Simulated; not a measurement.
**CuRe: settings compared**

input.yaml:

```yaml
crystal:
  lattice:
    - [0.0, 2.365306, 2.365306]
    - [2.365306, 0.0, 2.365306]
    - [2.365306, 2.365306, 0.0]
  atoms:
    - { symbol: Re, position: [0.0, 0.0, 0.0] }
    - { symbol: Cu, position: [0.5, 0.5, 0.5] }
  symmetry: { tolerance: 0.0003 }
kpoints:
  mp_grid: { grid: [7, 7, 7], shift: [0, 0, 0] }
magnetization:
  spin_polarized: false
scf:
  occupations: { method: fermi_dirac }
hamiltonian:
  pseudopotentials: { kind: paw }
  xc: r2scan
  hubbard:
    projectors: all-electron-ortho-atomic
    sites:
      - { species: Cu, l: d, u_eff: 6.76 }
      - { species: Re, l: d, u_eff: 0.86 }
basis:
  ecutwfc: 500
output:
  forces: true
  stress: true
  eigenvalues: true
relax:
  max_steps: 40
  cell: {}
```

The command:

```bash
dft run input.yaml --threads 1 --pin off --max-ram 2560MiB --backend cpu --events-out ev --progress --plain --runs-dir out
```

Origin of the cell: a known structure type with other elements, at an estimated volume, so it need not be a known compound.

The smearing width isn't typed, so it takes its default of 0.1 eV.

Output of this run (shortened):

```
Re: projections on atomic orbitals take those of the free atom [Kr 4d10 4f14] 5s2 5p6 5d5 6s2, of charge +0.00 (hamiltonian.pseudopotentials.projection_atoms); the dataset's partial waves lea […]
Cu: projections on atomic orbitals take those of the free atom [Ne] 3s2 3p6 3d10 4s1, of charge +0.00 (hamiltonian.pseudopotentials.projection_atoms); the dataset's partial waves leave at mos […]
Pseudopotentials: kind: paw
Pseudopotential: Re, paw, valence charge 15, recommended cutoff 500 eV (meta_gga), Re.paw
Pseudopotential: Cu, paw, valence charge 19, recommended cutoff 500 eV (meta_gga), Cu.paw
Functional definition: r2SCAN
  exchange = r2scan_x(k0 = k0, k1 = k1, a1 = a1)
  correlation = r2scan_c
Crystal: 2 atoms, lattice volume = 26.466 Å³
Basis set: ecut = 500 eV, 645 PW (Γ), exchange–correlation on 100×100×100 points (64 copies of the dense FFT grid, shifted against one another)
Bands: 21, of which v1, the nominal top of the filled ones, is band 17 counted from 1 (16 counted from 0)
[… 9 lines left out …]
Initial density: superposition of atomic densities (chi_scale 0.1, normalization cell)
Functional: x = r2scan, c = r2scan; τ floored in thin density (d = 2e-4 eV/Å³)
SCF iter   1: F=—  HF=-17506.878671 eV  Δρ=1.22e-1  dr2=2.46e0  dr2_τ=3.64e-2
SCF iter   2: F=—  HF=-17506.725513 eV  Δρ=4.08e-2  dr2=2.53e-1  dr2_τ=2.65e-2
SCF iter   3: F=—  HF=-17506.639417 eV  Δρ=3.89e-2  dr2=2.73e-1  dr2_τ=8.68e-3
SCF iter   4: F=—  HF=-17506.615697 eV  Δρ=1.12e-2  dr2=2.17e-2  dr2_τ=8.73e-4
SCF iter   5: F=—  HF=-17506.627167 eV  Δρ=2.86e-3  dr2=9.65e-4  dr2_τ=3.80e-4
SCF iter   6: F=—  HF=-17506.628141 eV  Δρ=1.06e-3  dr2=1.30e-4  dr2_τ=7.33e-6
SCF iter   7: F=—  HF=-17506.628305 eV  Δρ=2.08e-4  dr2=6.17e-6  dr2_τ=3.54e-7
SCF iter   8: F=—  HF=-17506.628319 eV  Δρ=4.65e-5  dr2=3.62e-7  dr2_τ=6.56e-9
SCF iter   9: F=-17506.628320 eV  HF=-17506.628320 eV  Δρ=9.51e-6  dr2=2.52e-8  dr2_τ=1.28e-9
relax step   1: F+E_penalty+E_count = -17506.628320 eV  Δ(F+E_penalty+E_count) = +0.000e0 eV  max|allowed force component| = 0.0 eV/Å  Δτ_max = 0.0000 Å  P = +28.583 GPa  Ω = 26.466 Å³  (9 SC […]
relax step   2: F+E_penalty+E_count = -17506.866939 eV  Δ(F+E_penalty+E_count) = -2.386e-1 eV  max|allowed force component| = 0.0 eV/Å  Δτ_max = 0.0000 Å  P = -0.615 GPa  Ω = 29.539 Å³  energ […]
relax step   3: F+E_penalty+E_count = -17506.867140 eV  Δ(F+E_penalty+E_count) = -2.006e-4 eV  max|allowed force component| = 0.0 eV/Å  Δτ_max = 0.0000 Å  P = -0.116 GPa  Ω = 29.467 Å³  energ […]
relax step   4: F+E_penalty+E_count = -17506.867154 eV  Δ(F+E_penalty+E_count) = -1.425e-5 eV  max|allowed force component| = 0.0 eV/Å  Δτ_max = 0.0000 Å  P = +0.003 GPa  Ω = 29.450 Å³  energ […]
relax step   5: F+E_penalty+E_count = -17506.869317 eV  Δ(F+E_penalty+E_count) = -2.163e-3 eV  max|allowed force component| = 0.0 eV/Å  Δτ_max = 0.0000 Å  P = +0.057 GPa  Ω = 29.450 Å³  stress off target by 5.65e-2 GPa […]
relax step   6: F+E_penalty+E_count = -17506.869315 eV  Δ(F+E_penalty+E_count) = +2.659e-6 eV  max|allowed force component| = 0.0 eV/Å  Δτ_max = 0.0000 Å  P = +0.001 GPa  Ω = 29.458 Å³  energ […]
relax step   7: F+E_penalty+E_count = -17506.869315 eV  Δ(F+E_penalty+E_count) = -2.121e-9 eV  max|allowed force component| = 0.0 eV/Å  Δτ_max = 0.0000 Å  P = +0.001 GPa  Ω = 29.458 Å³  stress off target by 9.83e-4 GPa […]
SCF 7 converged in 5 iterations: F = -17506.869315 eV  dr2 = 6.54e-12
basis re-selected at this cell: Δ(F+E_penalty+E_count) = -2.121e-9 eV, ΔP = -0.000 GPa vs the last step (what re-selecting the basis moved, of the pressure what is left beyond the Pulay corre […]
SCF converged after 5 iterations
Free energy (F): -17506.869315 eV
Harris-Foulkes:  -17506.869315 eV  (|F-HF|=1.09e-11)
Internal energy: -17506.816193 eV  (E = F + TS)
E sigma→0 (E₀):  -17506.842754 eV
Entropy (-TS):   -0.053122 eV (-26.561 meV/atom)
Fermi energy:    17.926779 eV
--- Per-component energies (eV) ---
  E_band       = -549.958632
  E_kinetic    = 837.040826
  E_local      = -5466.525552  (includes V_loc(G=0)·N_el)
  E_nonlocal   = 450.957412
  E_hartree    = 2365.353915
  E_xc         = -467.468379
  E_vxc        = -461.407742  (∫ρ·V_xc dr)
  E_hubbard    = 1.889386  (on-site DFT+U / exact-exchange correction)
  E_vhub       = -31.729458  (the Hubbard potential's part of the band-sum identity)
  E_paw        = -10369.379841  (= ΣΔE_a)
  E_vpaw       = -635.948482  (= ΣTr[D̂ρ^β])
  E_aug_tail   = 0.000127  (compensation charges beyond the density's cutoff)
  E_vtau       = 26.946531  (kinetic-family band-sum trace: ∫τ·v_τ [+ j·A + Jᵃ·Aᵃ] dr)
  E_ewald      = -4857.912107
  E_core_change = -0.771979  (= ΣΔE_core)
  E_smearing   = -0.053122  (= −TS)
  Σ components = -17506.869315   (vs F -17506.869315, Δ=0.00e0)
--- Forces (eV/Å), atoms counted from 1 ---
  atom   1  Re    -0.000000     0.000000     0.000000
  atom   2  Cu     0.000000    -0.000000    -0.000000
  max |Σ_I F_I| component: 0.0 eV/Å
--- Stress (GPa, compression-positive) ---
        0.000983       0.000000      -0.000000
        0.000000       0.000983       0.000000
       -0.000000       0.000000       0.000983
  P = ⅓ Tr σ = 0.0010 GPa (0.010 kbar)
Occupation matrices written to <dir>
--- Relaxed structure (5 steps of the walk, 5 accepted, 2 SCFs on fresh bases) ---
  F+E_penalty+E_count = -17506.869315 eV   max|allowed force component| = 0.0 eV/Å   (the final SCF, on the basis selected at the relaxed cell)
  cell:  # Å, volume = 29.4581 Å³
    - [0.0, 2.451272, 2.451272]
    - [2.451272, 0.0, 2.451272]
    - [2.451272, 2.451272, 0.0]
  atoms:
    - { symbol: Re, position: [0.0, 0.0, 0.0] }
    - { symbol: Cu, position: [0.500000, 0.500000, 0.500000] }
```

The same input was run again with these changes:

1. `scf.occupations.method` fermi_dirac → tetrahedron_uncorrected; `kpoints.mp_grid.grid` [7, 7, 7] → [9, 9, 9]; `scf.lower_state_search` default → light
2. `hamiltonian.xc` r2scan → revpbe; `scf.lower_state_search` default → "off"
3. `scf.mixing.algorithm` default → broyden; `scf.mixing.beta` default → 0.7; `basis.ecutwfc` 500 → "300 eV"
4. `total_charge` default → -4; `scf.max_iter` default → 75

| run | end | SCF iterations | volume (Å³/atom) | max force component (eV/Å) | moment (μB) | ΔE(σ→0) (meV/atom) |
| --- | --- | --- | --- | --- | --- | --- |
| base | converged | 45 | 14.73 | 0.000 | – | 0 |
| 1 | converged | 45 | 14.73 | 0.000 | – | 14.97 |
| 2 | converged | 43 | 15.39 | 0.000 | – | – |
| 3 | converged | 125 | 14.78 | 0.000 | – | 197.39 |
| 4 | converged | 24 | 13.26 | 0.000 | – | – |

Energies are compared only where functional, datasets, charge and starting cell are the same.

Not properties of the system: run 3 (too coarse or loose: `basis.ecutwfc` = "300 eV"), run 4 (a charge that the system can't hold).

Caveats of the base run: no moments, though an odd count or open d shells may carry them; no spin-orbit coupling, though heavy elements are present; the k mesh is coarse if the cell is a metal; the relaxation held the start's symmetry, so the end may be a saddle point.

Run 1: forces and stress under tetrahedra may miss the slope of the energy.
Run 3: the cutoff lies below the datasets' advice.
Run 4: charged cell with a uniform background, whose pressure depends on convention.

The base run ran for 11 s on 1 thread of Intel(R) Xeon(R) 6975P-C (Granite Rapids), with other jobs on the host, peak memory 0.51 GiB, from the program's own first density.
